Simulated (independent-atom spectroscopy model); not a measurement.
**X-ray reflectivity of CaF₂ / Si**

Calculated: specular X-ray reflectivity by Parratt recursion with Névot-Croce roughness and Henke factors; no beam divergence or background; θ is the grazing angle of incidence, not 2θ. Photon energy 10000 eV; layers from the top.

```
layer  density (g/cm³)  thickness (nm)  roughness of its top (nm)
 CaF₂             2.85            4.95                       0.97
   Si             2.33       substrate                       0.82
```

(θ (°), log₁₀ R): (0.100, -0.01), (0.150, -0.03), (0.200, -0.75), (0.250, -1.34), (0.300, -1.73), (0.350, -2.06), (0.400, -2.36), (0.450, -2.65), (0.500, -2.94), (0.550, -3.25), (0.600, -3.55), (0.650, -3.86), (0.700, -4.16), (0.750, -4.41), (0.800, -4.60), (0.850, -4.74), (0.900, -4.86), (0.950, -4.99), (1.000, -5.13), (1.050, -5.30), (1.100, -5.50), (1.150, -5.73), (1.200, -5.99), (1.250, -6.29), (1.300, -6.63), (1.350, -7.01), (1.400, -7.42), (1.450, -7.78), (1.500, -7.98), (1.550, -8.06), (1.600, -8.11), (1.650, -8.20), (1.700, -8.34), (1.750, -8.52), (1.800, -8.74)

The reflectivity stays below one half from 0.2° on. Away from its ends the grid shows no minima deeper than 0.02 in log₁₀ R, and log₁₀ R is -8.7 at 1.8°.
